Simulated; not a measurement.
MgBeS$_{2}$:
```xyz
4
Lattice="3.6822 0.0000 0.0000 -1.8411 3.1888 0.0000 0.0000 0.0000 6.1919" Properties=species:S:1:pos:R:3 pbc="T T T"
Be     0.0000     2.1259     0.0573
S      0.0000     2.1259     2.1331
Mg     1.8411     1.0629     3.1631
S      1.8411     1.0629     5.6062
```

x, y and z are the axes in which the lattice vectors are written.

Give the proper piezoelectric stress tensor with relaxed ions from the unnamed program at the PBEsol level (PAW).

In C/m², rows x, y, z, Voigt columns; mesh uncertainty up to 0.00.
```
 0.00   0.00   0.00   0.00  -0.27   0.44
 0.44  -0.44   0.00  -0.27   0.00   0.00
-0.14  -0.14   0.11   0.00   0.00   0.00
```

The elastic tensor of the same run (GPa):

```
      1     2     3     4     5     6
-  ----  ----  ----  ----  ----  ----
1   106  47.1  44.0  -2.8   0.0   0.0
2  47.1   106  44.0   2.8   0.0   0.0
3  44.0  44.0   158   0.0   0.0   0.0
4  -2.8   2.8   0.0  18.9   0.0   0.0
5   0.0   0.0   0.0   0.0  18.9  -2.8
6   0.0   0.0   0.0   0.0  -2.8  29.4
```

Convert to strain constants d = e·S.

In pC/N:
```
  0.0    0.0    0.0    0.0  -12.4   13.8
  6.9   -6.9    0.0  -12.4    0.0    0.0
 -1.3   -1.3    1.4    0.0    0.0    0.0
```

Space group P3m1. The start of the workflow was typed in or built on a structure type; neither database checked (COD, Materials Project) lists it. Its standing as an ambient phase is unchecked. The cell was relaxed with PBEsol under the symmetry of its start; its stability against distortions is not shown here. The volume moved by 19 % from the start of the relaxation. Signs of piezoelectric constants follow the polarity of the cell as given.

Potentials: the earlier of the program's two PAW sets. The files were generated under PBE; for other functionals the program regenerates the frozen cores, and for LDA and PBEsol the local potential too.
